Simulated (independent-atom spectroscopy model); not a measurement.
## LaP₅: neutron scattering length density

Material: LaP₅, density 3.839 g/cm³ (from a cell in the Crystallography Open Database). Calculated from tabulated bound coherent scattering lengths (real part) and cross sections, with absorption scaled as 1/v; nuclear scattering only.

Wavelength 4.75 Å.

- Scattering length density: 2.67 × 10⁻⁶ Å⁻²
- Critical q: 0.0116 Å⁻¹
- Absorption coefficient: 0.204 cm⁻¹
- Incoherent coefficient: 0.00909 cm⁻¹
- N × coherent cross section (no crystal structure): 0.197 cm⁻¹
- 1/e length, absorption and incoherent: 46.9 mm
- X-ray scattering length density at Cu Kα (rₑNΣf₁, Henke): 29.3 × 10⁻⁶ Å⁻²
